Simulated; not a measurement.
Crystals of one structure type (hcp (Mg type)), relaxed and computed with plane-wave PAW r²SCAN.

```csv
crystal,a (Å),V (Å³/atom),G_Hill (GPa),"spin order, net moment (μB/atom)",K_Hill (GPa),B₀ by P(V) fit (GPa)
Be,2.261,7.90,168,not spin-polarised,125,124
Sc,3.289,24.99,36.0,ferromagnetic; net 0.68,56.8,56.8
Zr,___,___,___,not spin-polarised,___,___
Hf,3.198,22.35,59.3,not spin-polarised,111,111
```

Q: Fill in the missing entries.

A: 
- Zr, a (Å): 3.246
- Zr, V (Å³/atom): 23.51
- Zr, G_Hill (GPa): 37.0
- Zr, K_Hill (GPa): 94.9
- Zr, B₀ by P(V) fit (GPa): 95.2

Spin orders computed, not proven ground states: Sc, hcp (Mg type) ferromagnetic. Real scandium is a paramagnet without ordered moments, so the ferromagnetism is an error of the calculation, and the Sc row's volume and moduli belong to that magnetic state. All cells were relaxed under the symmetry of their starts (and spin orders); stability against distortions was not tested throughout. Rows with no word on spin ran without spin polarisation. Scalar-relativistic: spin–orbit coupling is off unless named, which matters more the heavier the elements.

Potentials: the earlier of the program's two PAW sets.
